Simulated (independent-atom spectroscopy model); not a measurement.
**X-ray reflectivity of SrTiO₃ / InP**

Simulated: specular X-ray reflectivity by Parratt recursion with Névot-Croce roughness and Henke factors; no beam divergence or background; θ is the grazing angle of incidence, not 2θ. Photon energy 8047.8 eV; layers from the top.

| layer | density (g/cm³) | thickness (nm) | roughness of its top (nm) |
| --- | --- | --- | --- |
| SrTiO₃ | 4.59 | 19.9 | 0.51 |
| InP | 4.81 | substrate | 0.37 |

| θ (°) | log₁₀ R |
| --- | --- |
| 0.1 | -0.01 |
| 0.15 | -0.02 |
| 0.2 | -0.04 |
| 0.25 | -0.06 |
| 0.3 | -0.28 |
| 0.35 | -1.07 |
| 0.4 | -1.39 |
| 0.45 | -1.74 |
| 0.5 | -2.00 |
| 0.55 | -2.16 |
| 0.6 | -2.35 |
| 0.65 | -2.58 |
| 0.7 | -2.73 |
| 0.75 | -2.82 |
| 0.8 | -2.97 |
| 0.85 | -3.16 |
| 0.9 | -3.28 |
| 0.95 | -3.35 |
| 1 | -3.46 |
| 1.05 | -3.62 |
| 1.1 | -3.75 |
| 1.15 | -3.80 |
| 1.2 | -3.88 |
| 1.25 | -4.03 |
| 1.3 | -4.16 |
| 1.35 | -4.22 |
| 1.4 | -4.27 |
| 1.45 | -4.39 |
| 1.5 | -4.54 |
| 1.55 | -4.62 |
| 1.6 | -4.65 |
| 1.65 | -4.74 |
| 1.7 | -4.90 |
| 1.75 | -5.01 |
| 1.8 | -5.03 |
| 1.85 | -5.09 |
| 1.9 | -5.23 |
| 1.95 | -5.38 |
| 2 | -5.42 |
| 2.05 | -5.44 |
| 2.1 | -5.56 |
| 2.15 | -5.73 |
| 2.2 | -5.81 |
| 2.25 | -5.82 |
| 2.3 | -5.89 |
| 2.35 | -6.06 |
| 2.4 | -6.20 |
| 2.45 | -6.21 |
| 2.5 | -6.24 |
| 2.55 | -6.39 |

The reflectivity stays below one half from 0.35° on. Away from its ends the grid shows no minima deeper than 0.02 in log₁₀ R, and log₁₀ R is -6.4 at 2.55°.
